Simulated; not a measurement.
Input file for the program:

Input:
```yaml
crystal:
  lattice:
    - [2.846981, 0.0, 0.0]
    - [0.0, 2.846981, 0.0]
    - [0.0, 0.0, 2.846981]
  atoms:
    - { symbol: Ca, position: [0.0, 0.0, 0.0] }
    - { symbol: O, position: [0.5, 0.5, 0.5] }
kpoints:
  mp_grid: { grid: [8, 8, 8] }
basis: { xc_grid: 2 }
hamiltonian:
  xc: pbe
  pseudopotentials: { paw: { folder: ./paw }, kind: paw }
scf:
  occupations: { method: gaussian, width: 0.05 }
relax:
  f_tol: 0.02
  max_steps: 150
  cell: {}
output: { eigenvalues: true }
```

Output (shortened):

```
Pseudopotential: Ca, paw, valence charge 10
Pseudopotential: O, paw, valence charge 6
Functional definition: PBE
Crystal: 2 atoms, lattice volume = 23.076 Å³
Basis set: ecut = 420 eV, 461 PW (Γ), exchange–correlation on 40×40×40 points (8 copies of the dense FFT grid, shifted against one another)
Bands: 12, of which v1, the nominal top of the filled ones, is band 8 counted from 1 (7 counted from 0)
Symmetry: 48 space group operations
Space group: Pm-3m (ITA 221), of the structure as read, at distance tolerance 2.8e-5 Å
k-points: 35 of 512
SCF iter   1: F=—  HF=-2387.189237 eV  |F-HF|=—  |Δ(HF+E_count)|=         —  Δρ=1.12e-1  dr2=2.65e0  ethr=3.10e-3  ⟨swp⟩=6.7  Hψ=2854  notcnv=0
preconditioner: auto → none
SCF iter   2: F=—  HF=-2386.636169 eV  |F-HF|=—  |Δ(HF+E_count)|=   5.53e-1  Δρ=2.07e-2  dr2=7.46e-2  ethr=3.10e-3  ⟨swp⟩=2.8  Hψ=1148  notcnv=0
SCF iter   3: F=—  HF=-2386.655398 eV  |F-HF|=—  |Δ(HF+E_count)|=   1.92e-2  Δρ=1.00e-2  dr2=1.35e-2  ethr=4.66e-4  ⟨swp⟩=2.6  Hψ=654  notcnv=0
SCF iter   4: F=—  HF=-2386.671876 eV  |F-HF|=—  |Δ(HF+E_count)|=   1.65e-2  Δρ=7.24e-4  dr2=1.29e-4  ethr=8.43e-5  ⟨swp⟩=2.1  Hψ=720  notcnv=0
SCF iter   5: F=—  HF=-2386.671844 eV  |F-HF|=—  |Δ(HF+E_count)|=   3.14e-5  Δρ=1.79e-4  dr2=6.91e-6  ethr=8.05e-7  ⟨swp⟩=2.1  Hψ=631  notcnv=0
SCF iter   6: F=—  HF=-2386.671753 eV  |F-HF|=—  |Δ(HF+E_count)|=   9.14e-5  Δρ=1.86e-5  dr2=8.13e-8  ethr=6.25e-10  ⟨swp⟩=3.7  Hψ=2183  notcnv=0
SCF iter   7: F=-2386.671753 eV  HF=-2386.671753 eV  |F-HF|=3.36e-9  |Δ(HF+E_count)|=   7.47e-9  Δρ=3.55e-6  dr2=3.83e-9  ethr=5.08e-10  ⟨swp⟩=1.9  Hψ=1357  notcnv=0
SCF 1 converged in 7 iterations: F = -2386.671753 eV  dr2 = 3.83e-9
relax step   1: F+E_penalty+E_count = -2386.67175277 eV  Δ(F+E_penalty+E_count) = +0.000e0 eV  max|allowed force component| = 0.0 eV/Å  Δτ_max = 0.0000 Å  P = +11.756 GPa  Ω = 23.076 Å³  (7 SCF iters, dr2 threshold 1.00e-7 eV, accepted)
Crystal: 2 atoms, lattice volume = 25.149 Å³
iter 1 solved again at ethr=1.29e-5 eV; its pass at ethr=3.10e-3 eV (dr2=2.06e-3 eV) is discarded
SCF iter   1: F=—  HF=-2386.739060 eV  |F-HF|=—  |Δ(HF+E_count)|=         —  Δρ=4.08e-3  dr2=2.04e-3  ethr=1.29e-5  ⟨swp⟩=1.0  Hψ=3123  notcnv=0
preconditioner: auto → none
SCF iter   2: F=—  HF=-2386.739138 eV  |F-HF|=—  |Δ(HF+E_count)|=   7.85e-5  Δρ=1.50e-3  dr2=3.27e-4  ethr=1.28e-5  ⟨swp⟩=2.1  Hψ=709  notcnv=0
SCF iter   3: F=—  HF=-2386.739402 eV  |F-HF|=—  |Δ(HF+E_count)|=   2.64e-4  Δρ=1.44e-3  dr2=3.98e-4  ethr=2.04e-6  ⟨swp⟩=3.0  Hψ=702  notcnv=0
SCF iter   4: F=—  HF=-2386.739359 eV  |F-HF|=—  |Δ(HF+E_count)|=   4.35e-5  Δρ=3.08e-4  dr2=8.58e-6  ethr=2.04e-6  ⟨swp⟩=2.0  Hψ=555  notcnv=0
SCF iter   5: F=—  HF=-2386.739271 eV  |F-HF|=—  |Δ(HF+E_count)|=   8.80e-5  Δρ=5.36e-5  dr2=3.48e-7  ethr=5.36e-8  ⟨swp⟩=2.0  Hψ=679  notcnv=0
SCF iter   6: F=-2386.739272 eV  HF=-2386.739272 eV  |F-HF|=1.87e-9  |Δ(HF+E_count)|=   5.68e-7  Δρ=3.75e-6  dr2=2.73e-9  ethr=1.25e-9  ⟨swp⟩=5.0  Hψ=1915  notcnv=0
SCF 2 converged in 6 iterations: F = -2386.739272 eV  dr2 = 2.73e-9
relax step   2: F+E_penalty+E_count = -2386.73927151 eV  Δ(F+E_penalty+E_count) = -6.752e-2 eV  max|allowed force component| = 0.0 eV/Å  Δτ_max = 0.0000 Å  P = +0.034 GPa  Ω = 25.149 Å³  energy of the carried Pulay correction = -3.673e-3 eV  (6 SCF iters, dr2 …
Crystal: 2 atoms, lattice volume = 25.149 Å³
iter 1 solved again at ethr=1.02e-6 eV; its pass at ethr=3.10e-3 eV (dr2=1.63e-4 eV) is discarded
SCF iter   1: F=—  HF=-2386.745842 eV  |F-HF|=—  |Δ(HF+E_count)|=         —  Δρ=6.97e-4  dr2=1.90e-5  ethr=1.02e-6  ⟨swp⟩=2.1  Hψ=3831  notcnv=0
preconditioner: auto → none
SCF iter   2: F=—  HF=-2386.745768 eV  |F-HF|=—  |Δ(HF+E_count)|=   7.46e-5  Δρ=3.36e-4  dr2=1.11e-5  ethr=1.19e-7  ⟨swp⟩=2.0  Hψ=560  notcnv=0
SCF iter   3: F=—  HF=-2386.745773 eV  |F-HF|=—  |Δ(HF+E_count)|=   5.85e-6  Δρ=2.24e-4  dr2=4.44e-6  ethr=6.95e-8  ⟨swp⟩=2.0  Hψ=548  notcnv=0
SCF iter   4: F=—  HF=-2386.745779 eV  |F-HF|=—  |Δ(HF+E_count)|=   5.97e-6  Δρ=2.04e-5  dr2=2.73e-8  ethr=2.78e-8  ⟨swp⟩=2.0  Hψ=560  notcnv=0
SCF iter   5: F=—  HF=-2386.745778 eV  |F-HF|=—  |Δ(HF+E_count)|=   1.04e-6  Δρ=3.69e-6  dr2=7.40e-10  ethr=1.70e-10  ⟨swp⟩=2.0  Hψ=556  notcnv=0
SCF iter   6: F=-2386.745778 eV  HF=-2386.745778 eV  |F-HF|=1.73e-11  |Δ(HF+E_count)|=   2.12e-9  Δρ=3.40e-7  dr2=1.28e-11  ethr=1.00e-12  ⟨swp⟩=4.0  Hψ=1885  notcnv=0
SCF 3 converged in 6 iterations: F = -2386.745778 eV  dr2 = 1.28e-11
relax step   3: F+E_penalty+E_count = -2386.74577835 eV  Δ(F+E_penalty+E_count) = -6.507e-3 eV  max|allowed force component| = 0.0 eV/Å  Δτ_max = 0.0000 Å  P = +0.488 GPa  Ω = 25.149 Å³  stress off target by 4.88e-1 GPa  SCF on the basis re-selected at this …
basis re-selected at this cell: Δ(F+E_penalty+E_count) = -6.507e-3 eV, ΔP = +0.455 GPa vs the last step
Crystal: 2 atoms, lattice volume = 25.244 Å³
Basis set: ecut = 420 eV, 485 PW (Γ), exchange–correlation on 40×40×40 points (8 copies of the dense FFT grid, shifted against one another)
iter 1 solved again at ethr=2.28e-8 eV; its pass at ethr=3.10e-3 eV (dr2=3.65e-6 eV) is discarded
SCF iter   1: F=—  HF=-2386.745882 eV  |F-HF|=—  |Δ(HF+E_count)|=         —  Δρ=1.45e-4  dr2=3.08e-6  ethr=2.28e-8  ⟨swp⟩=2.0  Hψ=3023  notcnv=0
preconditioner: auto → none
SCF iter   2: F=—  HF=-2386.745782 eV  |F-HF|=—  |Δ(HF+E_count)|=   9.93e-5  Δρ=7.74e-5  dr2=6.25e-7  ethr=1.93e-8  ⟨swp⟩=2.1  Hψ=655  notcnv=0
SCF iter   3: F=—  HF=-2386.745783 eV  |F-HF|=—  |Δ(HF+E_count)|=   5.80e-7  Δρ=5.62e-5  dr2=6.89e-7  ethr=1.25e-9  ⟨swp⟩=5.7  Hψ=1929  notcnv=0
SCF iter   4: F=-2386.745783 eV  HF=-2386.745783 eV  |F-HF|=1.62e-8  |Δ(HF+E_count)|=   1.41e-7  Δρ=1.33e-5  dr2=2.42e-8  ethr=1.25e-9  ⟨swp⟩=2.6  Hψ=1414  notcnv=0
SCF 4 converged in 4 iterations: F = -2386.745783 eV  dr2 = 2.42e-8
relax step   4: F+E_penalty+E_count = -2386.74578269 eV  Δ(F+E_penalty+E_count) = -4.349e-6 eV  max|allowed force component| = 0.0 eV/Å  Δτ_max = 0.0000 Å  P = +0.081 GPa  Ω = 25.244 Å³  energy of the carried Pulay correction = -1.626e-4 eV  (4 SCF iters, dr2 …
Crystal: 2 atoms, lattice volume = 25.262 Å³
iter 1 solved again at ethr=1.17e-9 eV; its pass at ethr=3.10e-3 eV (dr2=1.88e-7 eV) is discarded
SCF iter   1: F=—  HF=-2386.745854 eV  |F-HF|=—  |Δ(HF+E_count)|=         —  Δρ=3.81e-5  dr2=1.63e-7  ethr=1.17e-9  ⟨swp⟩=2.0  Hψ=2941  notcnv=0
preconditioner: auto → none
SCF iter   2: F=—  HF=-2386.745754 eV  |F-HF|=—  |Δ(HF+E_count)|=   9.91e-5  Δρ=1.92e-5  dr2=3.85e-8  ethr=1.02e-9  ⟨swp⟩=2.0  Hψ=700  notcnv=0
SCF iter   3: F=—  HF=-2386.745754 eV  |F-HF|=—  |Δ(HF+E_count)|=   6.57e-8  Δρ=1.16e-5  dr2=2.92e-8  ethr=1.02e-10  ⟨swp⟩=4.8  Hψ=1648  notcnv=0
SCF iter   4: F=-2386.745754 eV  HF=-2386.745754 eV  |F-HF|=9.60e-11  |Δ(HF+E_count)|=   6.30e-9  Δρ=3.16e-6  dr2=1.92e-9  ethr=1.02e-10  ⟨swp⟩=2.2  Hψ=1384  notcnv=0
SCF 5 converged in 4 iterations: F = -2386.745754 eV  dr2 = 1.92e-9
relax step   5: F+E_penalty+E_count = -2386.74575448 eV  Δ(F+E_penalty+E_count) = +2.822e-5 eV  max|allowed force component| = 0.0 eV/Å  Δτ_max = 0.0000 Å  P = +0.000 GPa  Ω = 25.262 Å³  energy of the carried Pulay correction = -1.955e-4 eV  (4 SCF iters, dr2 …
Crystal: 2 atoms, lattice volume = 25.262 Å³
iter 1 solved again at ethr=6.18e-7 eV; its pass at ethr=3.10e-3 eV (dr2=9.89e-5 eV) is discarded
SCF iter   1: F=—  HF=-2386.745980 eV  |F-HF|=—  |Δ(HF+E_count)|=         —  Δρ=3.98e-5  dr2=1.48e-8  ethr=6.18e-7  ⟨swp⟩=2.2  Hψ=3847  notcnv=0
preconditioner: auto → none
SCF iter   2: F=—  HF=-2386.745883 eV  |F-HF|=—  |Δ(HF+E_count)|=   9.71e-5  Δρ=2.04e-5  dr2=9.02e-9  ethr=9.23e-11  ⟨swp⟩=2.8  Hψ=752  notcnv=0
SCF iter   3: F=—  HF=-2386.745884 eV  |F-HF|=—  |Δ(HF+E_count)|=   6.06e-7  Δρ=9.39e-6  dr2=7.50e-9  ethr=5.64e-11  ⟨swp⟩=2.0  Hψ=555  notcnv=0
SCF iter   4: F=—  HF=-2386.745884 eV  |F-HF|=—  |Δ(HF+E_count)|=   8.31e-8  Δρ=8.89e-7  dr2=8.92e-11  ethr=4.69e-11  ⟨swp⟩=2.0  Hψ=528  notcnv=0
SCF iter   5: F=-2386.745884 eV  HF=-2386.745884 eV  |F-HF|=4.96e-11  |Δ(HF+E_count)|=  6.00e-10  Δρ=2.52e-7  dr2=3.87e-12  ethr=1.00e-12  ⟨swp⟩=5.4  Hψ=1584  notcnv=0
SCF 6 converged in 5 iterations: F = -2386.745884 eV  dr2 = 3.87e-12
relax step   6: F+E_penalty+E_count = -2386.74588396 eV  Δ(F+E_penalty+E_count) = -1.295e-4 eV  max|allowed force component| = 0.0 eV/Å  Δτ_max = 0.0000 Å  P = +0.005 GPa  Ω = 25.262 Å³  stress off target by 4.58e-3 GPa  SCF on the basis re-selected at this …
basis re-selected at this cell: Δ(F+E_penalty+E_count) = -1.295e-4 eV, ΔP = +0.004 GPa vs the last step
the relaxation is at rest under the 48 symmetry operations that the run kept from its start: a minimum is not shown …
SCF converged after 5 iterations
Stability not checked: this state was not tested for a lower state beside it, because too few of the mixer's solves of this state at the end of the SCF gave a …
Free energy (F): -2386.745884 eV
Harris-Foulkes:  -2386.745884 eV  (|F-HF|=4.96e-11)
Internal energy: -2386.745884 eV  (E = F + TS)
E sigma→0 (E₀):  -2386.745884 eV
Fermi energy:    11.241394 eV
--- Per-component energies (eV) ---
  E_band       = -83.851277
  E_kinetic    = 425.135774
  E_local      = -800.434752  (includes V_loc(G=0)·N_el)
  E_nonlocal   = 142.257680
  E_hartree    = 258.630782
  E_xc         = -201.844900
  E_vxc        = -253.285954  (∫ρ·V_xc dr)
  E_paw        = -1027.525319  (= ΣΔE_a)
  E_vpaw       = -114.786360  (= ΣTr[D̂ρ^β])
  E_aug_tail   = 0.000762  (compensation charges beyond the density's cutoff)
  E_ewald      = -1182.965911
  E_smearing   =  0.000000  (= −TS)
  E_closure    = 0.000000  (closes the sum)
  Σ components = -2386.745884   (vs F -2386.745884, Δ=0.00e0)
  [band-id]    e_kinetic+e_local+e_nonlocal+2·e_hartree+e_vxc+e_vpaw+e_augmentation_tail = -83.851286   (vs E_band -83.851277, Δ=-9.07e-6)
--- Forces (eV/Å), atoms counted from 1 ---
  atom   1  Ca     0.00000000     0.00000000     0.00000000
  atom   2  O      0.00000000     0.00000000     0.00000000
  max |Σ_I F_I| component: 0.0 eV/Å
--- Stress (GPa, compression-positive) ---
        0.004580       0.000000       0.000000
        0.000000       0.004580       0.000000
        0.000000       0.000000       0.004580
  P = ⅓ Tr σ = 0.0046 GPa (0.046 kbar)
--- Band table (eV; the first three rows and the last of 35) ---
  k-point 0: bands = ["-29.5301", "-10.0171", "-10.0171", "-10.0171", "-6.4916", "9.5426", "9.5426", "9.5426", "12.6312", "12.6312", "14.7329", "18.1014"]
  k-point 1: bands = ["-29.5084", "-10.2526", "-10.0006", "-10.0006", "-6.3063", "8.8079", "9.4796", "9.4796", "12.7518", "13.2846", "15.3769", "18.0339"]
  k-point 2: bands = ["-29.4555", "-10.7541", "-9.9604", "-9.9604", "-5.9091", "7.5245", "9.3225", "9.3225", "13.0658", "14.7390", "16.7547", "17.9068"]
  k-point 34: bands = ["-29.1145", "-10.6940", "-10.6940", "-10.6940", "-5.3323", "6.5612", "6.5612", "6.5612", "17.5910", "17.5910", "17.5910", "19.5687"]
--- Relaxed structure (4 steps of the walk, 4 accepted, 2 SCFs on fresh bases) ---
  F+E_penalty+E_count = -2386.74588396 eV   max|allowed force component| = 0.0 eV/Å   (the final SCF, on the basis selected at the relaxed cell)
  cell:  # Å, volume = 25.2623 Å³
    - [2.9342087380699526, 0.0, 0.0]
    - [0.0, 2.9342087380699526, 0.0]
    - [0.0, 0.0, 2.9342087380699526]
  atoms:
    - { symbol: Ca, position: [0.0, 2.5737787947340145e-85, 0.0] }
    - { symbol: O, position: [0.5, 0.5, 0.5] }
```

Cost: around 5 core-seconds (rough) on shared cores.

This is a known high-pressure phase of the composition, computed here at zero pressure and temperature. The PBE relaxation kept the symmetry of its start; whether a distortion lowers the energy is not shown.

Potentials: the earlier of the program's two PAW sets.

The program is a plane-wave DFT code.
